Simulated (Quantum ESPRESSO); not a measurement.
## Electric field gradients in N₂ (changed cell)

```
N
1.0
    5.50491     0.00000     0.00000
    0.00000     5.50491     0.00000
    0.00000     0.00000     5.67173
N
8
Direct
  0.05589   0.05434   0.06087
  0.94411   0.94566   0.93913
  0.44411   0.94566   0.56087
  0.55589   0.05434   0.43913
  0.55589   0.44566   0.93913
  0.44411   0.55434   0.06087
  0.94411   0.55434   0.43913
  0.05589   0.44566   0.56087
```
The cell was made here from a computed Materials Project entry: strained by +2 % along the cube axis and by -1 % across it, atoms relaxed (PBE without dispersion, pw.x of a modified build of Quantum ESPRESSO, symmetry kept). The parent is N2 in Pa-3; whether this form has been observed was not checked. Stability against distortions was not tested.

Convention: |Vzz| is the largest principal value, η_Q = (Vxx − Vyy)/Vzz, |C_Q| = |eQVzz/h|. Cores are frozen. Against all-electron runs on small test molecules, this scheme's |Vzz| missed by under 1 % on N.

Quadrupole moments taken as inputs (sizes, barn, from the tables of PySCF and pymatgen): ¹⁴N 0.0204.

Problem. What do the calculations give at each independent site (field gradients by the PAW reconstruction of the field gradient on a scalar-relativistic PBE ground state (Quantum ESPRESSO, JTH datasets), 25 Ha, k-mesh 4×4×4 through Γ)?

Solution. 
```csv
site,site symmetry,Vzz (a.u.),η_Q,∣C_Q∣ (MHz)
"N (atoms 1, 2, 3, 4, 5, 6, …)",1,-1.202,0.00,5.76 (¹⁴N)
```
